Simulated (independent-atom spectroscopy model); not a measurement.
Angle-resolved photoemission from 2.6 nm GaN on Si

Simulated: angle-resolved photoelectron peak ratio of a uniform film on a substrate, with effective attenuation lengths from TPP-2M inelastic mean free paths (nominal band gaps) corrected for elastic scattering by the single-scattering albedo, Dirac-Hartree-Slater cross sections, magic-angle geometry in the dipole approximation. Angles are from the surface normal. Film GaN (5.74 g/cm³) on Si (2.33 g/cm³), photon energy 1486.7 eV, peaks Ga 2p3/2 (film) and Si 2s (substrate).

Attenuation lengths: 0.731 nm for the film peak in the film, 2.07 nm for the substrate peak in the film and 2.75 nm in the substrate.

The ratio is R = R∞·[1 − exp(−d/(L_f cos θ))]/exp(−d/(L_s cos θ)), with L_f and L_s the first two lengths and R∞ = 4.897 the ratio of the bulk signals, which holds the third.

```tsv
emission angle (°)	film/substrate ratio
0	16.7
10	17.1
20	18.2
30	20.6
40	25.0
45	28.8
50	34.5
55	43.8
```
